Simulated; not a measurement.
In the unnamed program at the PBE level (PAW), Au₂S in the cubic phase (Pn-3m; S on 2a, Au on 4c) relaxes to a = 5.328 Å. S has 4 nearest neighbours from 2.31 Å (tetrahedral); Au has 2 nearest neighbours from 2.31 Å (linear). Its formation energy from the elements is -0.097 eV/atom, with no fitted shifts.

The Kohn–Sham gap is 1.98 eV (direct). The valence maximum lies at Γ and the conduction minimum at Γ.

The workflow started from a Materials Project entry (that database holds measured and hypothetical structures alike); the Crystallography Open Database files this formula in space group No. 224, but the cells were not matched. Its standing as an ambient phase is unchecked. The PBE relaxation kept the symmetry of its start; whether a distortion lowers the energy is not shown. The references are the lowest solids computed at this level, not always the standard phases. Scalar-relativistic: spin–orbit coupling is off unless named, which matters more the heavier the elements.

Potentials: the earlier of the program's two PAW sets.
